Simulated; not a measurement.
Input file of a DFT run on RaTe with the program:

```yaml
crystal:
  lattice:
    - [4.8627003064, 0.0, 0.0]
    - [-2.4313501532, 4.2112219964, 0.0]
    - [0.0, 0.0, 4.475382969]
  atoms:
    - { symbol: Ra, position: [0.0, 0.0, 0.0] }
    - { symbol: Te, position: [0.6666666667, 0.3333333333, 0.5] }
basis:
  ecutwfc: 600
  ecutrho_ratio: 5
kpoints:
  mp_grid: { grid: [6, 6, 6] }
hamiltonian:
  xc: r2scan
scf:
  occupations: { method: gaussian, width: 0.05 }
output:
  forces: true
  stress: true
  eigenvalues: true
relax:
  f_tol: 0.01
  max_steps: 40
  cell: { stress_tol: 0.1, fix: [volume] }
```

This is a trial structure: the heavier alkaline earths' oxides and chalcogenides take the rock-salt structure.

The output:

```
Pseudopotentials: kind: paw
Pseudopotential: Ra, paw, valence charge 20, recommended cutoff 540 eV (normal), Ra.paw
Pseudopotential: Te, paw, valence charge 16, recommended cutoff 500 eV (meta_gga), Te.paw
Crystal: 2 atoms, lattice volume = 91.646 Å³
Basis set: ecut = 600 eV, 3029 PW (Γ), exchange–correlation on 180×180×160 points (64 copies of the dense FFT grid, shifted against one another)
Bands: 22, of which v1, the nominal top of the filled ones, is band 18 counted from 1 (17 counted from 0)
Symmetry: 12 space group operations
Space group: P-6m2 (ITA 187), of the structure as read, at distance tolerance 4.5e-5 Å
k-points: 28 of 216 (time reversal used)
Initial density: superposition of atomic densities (chi_scale 0.1, normalization cell, long waves kept (reshape's long-wave potential 0.00 eV rms))
Initial wavefunctions: pseudopotential atomic-orbital guess
Functional: x = r2scan, c = r2scan; τ floored in thin density (d = 2e-4 eV/Å³)
```

SCF trace (energy estimate counted from the last row; the run made several SCF loops, for ionic steps, more bands or searches for a lower state, numbered loop.iteration):
```tsv
iteration	ΔE (eV)	density residual (eV)
1.1	-0.811	2.54e0
1.2	-0.066	3.74e-1
1.3	0.007	4.11e-2
1.4	6.5e-04	2.38e-3
1.5	2.5e-04	1.07e-4
1.6	1.6e-04	4.76e-6
1.7	1.3e-04	1.86e-7
1.8	1.3e-04	4.99e-9
2.1	8.1e-05	6.58e-6
2.2	1.0e-06	2.66e-6
2.3	0.000	1.37e-7
2.4	0.000	3.94e-8
2.5	0.000	5.47e-10
3.1	3.9e-05	1.73e-9
3.2	0.000	3.95e-10
3.3	0.000	4.82e-11
3.4	0.000	2.55e-12
```

```
SCF converged after 4 iterations
Free energy (F): -22366.002369 eV
E sigma→0 (E₀):  -22366.002369 eV
Fermi energy:    8.531919 eV
--- Per-component energies (eV) ---
  E_band       = -884.973493
  E_kinetic    = 505.761622
  E_local      = -4557.834474  (includes V_loc(G=0)·N_el)
  E_nonlocal   = 172.870716
  E_hartree    = 2062.853697
  E_xc         = -702.600907
  E_vxc        = -331.959412  (∫ρ·V_xc dr)
  E_paw        = -16137.179094  (= ΣΔE_a)
  E_vpaw       = -820.020133  (= ΣTr[D̂ρ^β])
  E_aug_tail   = 0.000251  (compensation charges beyond the density's cutoff)
  E_vtau       = 20.500510  (kinetic-family band-sum trace: ∫τ·v_τ [+ j·A + Jᵃ·Aᵃ] dr)
  E_ewald      = -3710.534986
  E_core_change = 0.660806  (= ΣΔE_core)
  E_smearing   =  0.000000  (= −TS)
--- Forces (eV/Å), atoms counted from 1 ---
  atom   1  Ra     0.00000000     0.00000000     0.00000000
  atom   2  Te     0.00000000     0.00000000     0.00000000
--- Stress (GPa, compression-positive) ---
        1.192066       0.000000       0.000000
        0.000000       1.192066       0.000000
        0.000000       0.000000       1.199752
  P = ⅓ Tr σ = 1.1946 GPa (11.946 kbar)
--- Relaxed structure (2 steps of the walk, 2 accepted, 1 SCFs on fresh bases) ---
  F+E_penalty+E_count = -22366.00236891 eV   max|allowed force component| = 2.429e-17 eV/Å   (the final SCF, on the basis selected at the relaxed cell)
  cell:  # Å, volume = 91.6465 Å³
    - [4.85693, 0.0, 0.0]
    - [-2.42846, 4.20622, 0.0]
    - [0.0, 0.0, 4.48603]
  atoms:
    - { symbol: Ra, position: [0.00000, 0.00000, 0.0] }
    - { symbol: Te, position: [0.66667, 0.33333, 0.5] }
```

In short (r²SCAN): energy lowered by 0.1 meV/atom, pressure 1.2 GPa, gap on the mesh 1.96 eV.

Absolute energies hang on the potentials; compare differences alone.

Kohn–Sham gaps of semilocal functionals lie under measured ones, often by a third or more. No spin–orbit coupling, a notable omission for heavy elements.

Wall time of the runs with 2 atoms in the input: r2SCAN fixed-volume relaxation, 28 s; r2SCAN single point, 50 s. They ran on 2 threads of Arm Neoverse V1. Launch command: `dft run input.yaml --threads 2 --pin off --max-ram 3072MiB --backend cpu --events-out ev --progress --plain --runs-dir out`. This isn't a like-for-like benchmark. The hosts were shared, and the program was a development build.
